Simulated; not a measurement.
Input file for the program:

Input:
```yaml
crystal:
  lattice:
    - [-1.9932445692, 1.9932445692, 5.494830714]
    - [1.9932445692, -1.9932445692, 5.494830714]
    - [1.9932445692, 1.9932445692, -5.494830714]
  atoms:
    - { symbol: Sr, position: [0.0, 0.0, 0.0] }
    - { symbol: Co, position: [0.75, 0.25, 0.5] }
    - { symbol: Co, position: [0.25, 0.75, 0.5] }
    - { symbol: Ge, position: [0.6430743467, 0.6430743467, 0.0] }
    - { symbol: Ge, position: [0.3569256533, 0.3569256533, 0.0] }
kpoints:
  mp_grid: { grid: [14, 14, 14] }
hamiltonian:
  xc: r2scan
  pseudopotentials: { kind: paw }
scf:
  occupations: { method: gaussian, width: 0.05 }
relax:
  f_tol: 0.01
  max_steps: 60
  cell: { stress_tol: 0.015 }
output: { eigenvalues: true }
```

Output (shortened):

```
basis.fft_grid_basis auto: the FFT boxes are laid along the combinations [[1, 0, 1], [0, 1, 1], [0, 0, 1]] of the cell's own vectors, 3.986, 3.986 and 6.176 Å …
Pseudopotential: Sr, paw, valence charge 10
Pseudopotential: Co, paw, valence charge 17
Pseudopotential: Ge, paw, valence charge 14
Functional definition: r2SCAN
Crystal: 5 atoms, lattice volume = 87.324 Å³
Basis set: ecut = 500 eV, 2229 PW (Γ), FFT grids on a1+a3, a2+a3, a3, exchange–correlation on 120×120×192 points (64 copies of the dense FFT grid, shifted against one another)
Bands: 44, of which v1, the nominal top of the filled ones, is band 36 counted from 1 (35 counted from 0)
Symmetry: 16 space group operations
Space group: I4/mmm (ITA 139), of the structure as read, at distance tolerance 4.4e-5 Å
k-points: 244 of 2744
SCF iter   1: F=—  HF=-22425.637944 eV  |F-HF|=—  |Δ(HF+E_count)|=         —  Δρ=1.75e-2  dr2=2.10e-1  dr2_τ=8.59e-2  ethr=1.77e-3  ⟨swp⟩=7.5  Hψ=46503  notcnv=0  defer=86
preconditioner: auto → Kerker (q_TF=auto, 2.642 Å⁻¹)
SCF iter   2: F=—  HF=-22425.810786 eV  |F-HF|=—  |Δ(HF+E_count)|=   1.73e-1  Δρ=1.52e-2  dr2=1.31e-1  dr2_τ=1.31e-3  ethr=2.91e-4  ⟨swp⟩=2.7  Hψ=17758  notcnv=0  defer=675
SCF iter   3: F=—  HF=-22425.799924 eV  |F-HF|=—  |Δ(HF+E_count)|=   1.09e-2  Δρ=8.00e-3  dr2=4.94e-2  dr2_τ=3.46e-4  ethr=1.82e-4  ⟨swp⟩=2.0  Hψ=13910  notcnv=0  defer=675
SCF iter   4: F=—  HF=-22425.796548 eV  |F-HF|=—  |Δ(HF+E_count)|=   3.38e-3  Δρ=2.39e-3  dr2=7.38e-3  dr2_τ=3.01e-4  ethr=6.86e-5  ⟨swp⟩=2.0  Hψ=10868  notcnv=0  defer=675
SCF iter   5: F=—  HF=-22425.796115 eV  |F-HF|=—  |Δ(HF+E_count)|=   4.33e-4  Δρ=1.54e-3  dr2=2.15e-3  dr2_τ=2.71e-5  ethr=1.03e-5  ⟨swp⟩=2.1  Hψ=12027  notcnv=0  defer=675
SCF iter   6: F=—  HF=-22425.795854 eV  |F-HF|=—  |Δ(HF+E_count)|=   2.61e-4  Δρ=6.69e-4  dr2=4.26e-4  dr2_τ=2.83e-6  ethr=2.99e-6  ⟨swp⟩=2.0  Hψ=13396  notcnv=0  defer=675
SCF iter   7: F=—  HF=-22425.795837 eV  |F-HF|=—  |Δ(HF+E_count)|=   1.70e-5  Δρ=7.02e-4  dr2=3.71e-4  dr2_τ=5.92e-6  ethr=5.91e-7  ⟨swp⟩=1.0  Hψ=10154  notcnv=0  defer=675
SCF iter   8: F=—  HF=-22425.795812 eV  |F-HF|=—  |Δ(HF+E_count)|=   2.45e-5  Δρ=3.67e-5  dr2=2.13e-6  dr2_τ=1.25e-7  ethr=5.15e-7  ⟨swp⟩=1.9  Hψ=11124  notcnv=0  defer=675
SCF iter  10: F=-22425.795814 eV  HF=-22425.795814 eV  |F-HF|=4.26e-8  |Δ(HF+E_count)|=   2.72e-8  Δρ=9.18e-6  dr2=6.57e-8  dr2_τ=2.06e-9  ethr=1.39e-10  ⟨swp⟩=11.7  Hψ=49763  notcnv=0
SCF 1 converged in 10 iterations: F = -22425.795814 eV  dr2 = 6.57e-8
relax step   1: F+E_penalty+E_count = -22425.79581406 eV  Δ(F+E_penalty+E_count) = +0.000e0 eV  max|allowed force component| = 1.523e-3 eV/Å  Δτ_max = 0.0000 Å  P = -0.021 GPa  Ω = 87.324 Å³  (10 SCF iters, dr2 threshold 1.00e-7 eV, accepted)
Crystal: 5 atoms, lattice volume = 87.303 Å³
iter 1 solved again at ethr=2.95e-9 eV; its pass at ethr=3.10e-3 eV (dr2=2.12e-6 eV) is discarded
SCF iter   1: F=—  HF=-22425.795821 eV  |F-HF|=—  |Δ(HF+E_count)|=         —  Δρ=7.32e-5  dr2=2.46e-6  dr2_τ=1.12e-5  ethr=2.95e-9  ⟨swp⟩=3.0  Hψ=49014  notcnv=0
preconditioner: auto → Kerker (q_TF=auto, 2.642 Å⁻¹)
SCF iter   2: F=—  HF=-22425.795830 eV  |F-HF|=—  |Δ(HF+E_count)|=   8.61e-6  Δρ=8.67e-5  dr2=4.08e-6  dr2_τ=2.49e-8  ethr=2.95e-9  ⟨swp⟩=2.0  Hψ=19530  notcnv=0
SCF iter   3: F=—  HF=-22425.795829 eV  |F-HF|=—  |Δ(HF+E_count)|=   3.69e-7  Δρ=2.26e-5  dr2=2.27e-7  dr2_τ=8.09e-9  ethr=2.95e-9  ⟨swp⟩=2.0  Hψ=13244  notcnv=0
SCF iter   4: F=—  HF=-22425.795829 eV  |F-HF|=—  |Δ(HF+E_count)|=   1.82e-8  Δρ=6.96e-6  dr2=2.84e-8  dr2_τ=1.14e-9  ethr=3.16e-10  ⟨swp⟩=1.4  Hψ=10860  notcnv=0
SCF iter   5: F=—  HF=-22425.795829 eV  |F-HF|=—  |Δ(HF+E_count)|=   3.11e-9  Δρ=4.41e-6  dr2=1.23e-8  dr2_τ=5.37e-10  ethr=3.94e-11  ⟨swp⟩=2.0  Hψ=13955  notcnv=0
SCF iter   6: F=-22425.795829 eV  HF=-22425.795829 eV  |F-HF|=1.24e-10  |Δ(HF+E_count)|=  3.02e-10  Δρ=6.85e-7  dr2=3.23e-10  dr2_τ=1.15e-11  ethr=4.56e-12  ⟨swp⟩=3.3  Hψ=41130  notcnv=0
SCF 2 converged in 6 iterations: F = -22425.795829 eV  dr2 = 3.23e-10
relax step   2: F+E_penalty+E_count = -22425.79582944 eV  Δ(F+E_penalty+E_count) = -1.538e-5 eV  max|allowed force component| = 1.965e-3 eV/Å  Δτ_max = 0.0004 Å  P = +0.000 GPa  Ω = 87.303 Å³  energy of the carried Pulay correction = +1.081e-5 eV  (6 SCF …
Crystal: 5 atoms, lattice volume = 87.303 Å³
iter 1 solved again at ethr=1.36e-5 eV; its pass at ethr=3.10e-3 eV (dr2=9.76e-3 eV) is discarded
SCF iter   1: F=—  HF=-22425.795799 eV  |F-HF|=—  |Δ(HF+E_count)|=         —  Δρ=1.37e-5  dr2=3.24e-7  dr2_τ=5.24e-8  ethr=1.36e-5  ⟨swp⟩=2.3  Hψ=66819  notcnv=0
preconditioner: auto → Kerker (q_TF=auto, 2.642 Å⁻¹)
SCF iter   2: F=—  HF=-22425.795821 eV  |F-HF|=—  |Δ(HF+E_count)|=   2.21e-5  Δρ=6.81e-6  dr2=4.27e-8  dr2_τ=6.66e-8  ethr=4.49e-10  ⟨swp⟩=4.0  Hψ=31293  notcnv=0
SCF iter   3: F=—  HF=-22425.795821 eV  |F-HF|=—  |Δ(HF+E_count)|=   6.81e-9  Δρ=4.38e-6  dr2=1.92e-8  dr2_τ=3.68e-9  ethr=5.93e-11  ⟨swp⟩=3.0  Hψ=17912  notcnv=0
SCF iter   4: F=—  HF=-22425.795821 eV  |F-HF|=—  |Δ(HF+E_count)|=   1.80e-9  Δρ=3.22e-6  dr2=1.29e-8  dr2_τ=2.17e-9  ethr=2.67e-11  ⟨swp⟩=1.0  Hψ=10736  notcnv=0
SCF iter   5: F=—  HF=-22425.795821 eV  |F-HF|=—  |Δ(HF+E_count)|=   1.96e-9  Δρ=2.08e-6  dr2=6.80e-9  dr2_τ=9.74e-10  ethr=1.80e-11  ⟨swp⟩=1.0  Hψ=10736  notcnv=0
SCF iter   6: F=—  HF=-22425.795821 eV  |F-HF|=—  |Δ(HF+E_count)|=   1.11e-9  Δρ=1.51e-6  dr2=3.92e-9  dr2_τ=5.02e-10  ethr=9.44e-12  ⟨swp⟩=1.0  Hψ=10736  notcnv=0
SCF iter   7: F=—  HF=-22425.795821 eV  |F-HF|=—  |Δ(HF+E_count)|=  5.60e-10  Δρ=1.06e-6  dr2=2.02e-9  dr2_τ=3.20e-10  ethr=5.45e-12  ⟨swp⟩=1.0  Hψ=10738  notcnv=0
SCF iter   8: F=—  HF=-22425.795821 eV  |F-HF|=—  |Δ(HF+E_count)|=  3.57e-10  Δρ=7.51e-7  dr2=1.02e-9  dr2_τ=1.62e-10  ethr=2.80e-12  ⟨swp⟩=1.0  Hψ=10743  notcnv=0
SCF iter  10: F=-22425.795821 eV  HF=-22425.795821 eV  |F-HF|=7.28e-12  |Δ(HF+E_count)|=  1.49e-10  Δρ=6.90e-8  dr2=3.64e-12  dr2_τ=3.39e-14  ethr=1.00e-12  ⟨swp⟩=6.0  Hψ=59201  notcnv=0
SCF 3 converged in 10 iterations: F = -22425.795821 eV  dr2 = 3.64e-12
relax step   3: F+E_penalty+E_count = -22425.79582065 eV  Δ(F+E_penalty+E_count) = +8.785e-6 eV  max|allowed force component| = 1.963e-3 eV/Å  Δτ_max = 0.0000 Å  P = +0.000 GPa  Ω = 87.303 Å³  stress off target by 3.98e-3 GPa  SCF on the basis re-selected at …
basis re-selected at this cell: Δ(F+E_penalty+E_count) = +8.785e-6 eV, ΔP =  0.000 GPa vs the last step
the relaxation is at rest under the 16 symmetry operations that the run kept from its start: a minimum is not shown …
SCF converged after 10 iterations
Free energy (F): -22425.795821 eV
Harris-Foulkes:  -22425.795821 eV  (|F-HF|=7.28e-12)
Internal energy: -22425.793945 eV  (E = F + TS)
E sigma→0 (E₀):  -22425.794883 eV
Entropy (-TS):   -0.001876 eV (-0.375 meV/atom)
Fermi energy:    12.564900 eV
--- Per-component energies (eV) ---
  E_band       = -973.985439
  E_kinetic    = 1385.245032
  E_local      = -13756.437396  (includes V_loc(G=0)·N_el)
  E_nonlocal   = 1960.800321
  E_hartree    = 5941.908193
  E_xc         = -619.389089
  E_vxc        = -776.968172  (∫ρ·V_xc dr)
  E_paw        = -9836.326005  (= ΣΔE_a)
  E_vpaw       = -1717.255673  (= ΣTr[D̂ρ^β])
  E_aug_tail   = 0.000104  (compensation charges beyond the density's cutoff)
  E_vtau       = 46.813752  (kinetic-family band-sum trace: ∫τ·v_τ [+ j·A + Jᵃ·Aᵃ] dr)
  E_ewald      = -7498.687124
  E_core_change = -2.907980  (= ΣΔE_core)
  E_smearing   = -0.001876  (= −TS)
  E_closure    =  0.000000  (closes the sum)
  Σ components = -22425.795821   (vs F -22425.795821, Δ=0.00e0)
  [band-id]    e_kinetic+e_local+e_nonlocal+2·e_hartree+e_vxc+e_vpaw+e_augmentation_tail+e_vtau = -973.985646   (vs E_band -973.985439, Δ=-2.08e-4)
--- Forces (eV/Å), atoms counted from 1 ---
  atom   1  Sr     0.00000000     0.00000000     0.00000000
  atom   2  Co     0.00000000     0.00000000     0.00000000
  atom   3  Co     0.00000000     0.00000000     0.00000000
  atom   4  Ge     0.00000000     0.00000000     0.00196327
  atom   5  Ge     0.00000000     0.00000000    -0.00196327
  max |Σ_I F_I| component: 6.59e-17 eV/Å
--- Stress (GPa, compression-positive) ---
       -0.001840       0.000000       0.000000
        0.000000      -0.001840       0.000000
        0.000000       0.000000       0.003981
  P = ⅓ Tr σ = 0.0001 GPa (0.001 kbar)
--- Band table (eV; the first three rows and the last of 244) ---
  k-point 0: bands = ["-85.6272", "-85.6199", "-47.5932", "-47.5932", "-47.5482", "-47.5482", "-47.3184", "-47.3089", "-23.7623", "-12.1685", "-12.1639", "-12.1639", "-12.1610", "-12.1610", "-12.1416", "-12.1341", "-12.1294", "-12.1076", "-12.0953", …
  k-point 1: bands = ["-85.6270", "-85.6201", "-47.5934", "-47.5907", "-47.5507", "-47.5480", "-47.3181", "-47.3092", "-23.7608", "-12.1685", "-12.1645", "-12.1641", "-12.1614", "-12.1608", "-12.1412", "-12.1334", "-12.1291", "-12.1075", "-12.0957", …
  k-point 2: bands = ["-85.6265", "-85.6206", "-47.5942", "-47.5839", "-47.5577", "-47.5474", "-47.3174", "-47.3098", "-23.7569", "-12.1690", "-12.1661", "-12.1647", "-12.1626", "-12.1601", "-12.1402", "-12.1316", "-12.1281", "-12.1073", "-12.0968", …
  k-point 243: bands = ["-85.6272", "-85.6199", "-47.5932", "-47.5932", "-47.5482", "-47.5482", "-47.3184", "-47.3089", "-23.7620", "-12.1735", "-12.1730", "-12.1730", "-12.1517", "-12.1517", "-12.1361", "-12.1357", "-12.1278", "-12.1063", "-12.0966", …
--- Relaxed structure (2 steps of the walk, 2 accepted, 1 SCFs on fresh bases) ---
  F+E_penalty+E_count = -22425.79582065 eV   max|allowed force component| = 1.963e-3 eV/Å   (the final SCF, on the basis selected at the relaxed cell)
  cell:  # Å, volume = 87.3029 Å³
    - [-1.9928483791376992, 1.9928483791376992, 5.49566305278404]
    - [1.9928483791376992, -1.9928483791376992, 5.49566305278404]
    - [1.9928483791376992, 1.9928483791376992, -5.49566305278404]
  atoms:
    - { symbol: Sr, position: [0.0, 0.0, 0.0] }
    - { symbol: Co, position: [0.75, 0.24999999999999997, 0.49999999999999994] }
    - { symbol: Co, position: [0.24999999999999997, 0.75, 0.49999999999999994] }
    - { symbol: Ge, position: [0.6430421102561483, 0.6430421102561483, 0.0] }
    - { symbol: Ge, position: [0.35695788974385156, 0.35695788974385156, 0.0] }
```

Cost: around 5 core-minutes (rough) on shared cores.

The workflow started from a Materials Project entry (that database holds measured and hypothetical structures alike); the Crystallography Open Database copy checked does not list it. Its standing as an ambient phase is unchecked. The r²SCAN relaxation kept the symmetry of its start; whether a distortion lowers the energy is not shown. No spin polarisation was allowed. Scalar-relativistic: spin–orbit coupling is off unless named, which matters more the heavier the elements.

Potentials: the later of the program's two PAW sets.

The program is a plane-wave DFT code.
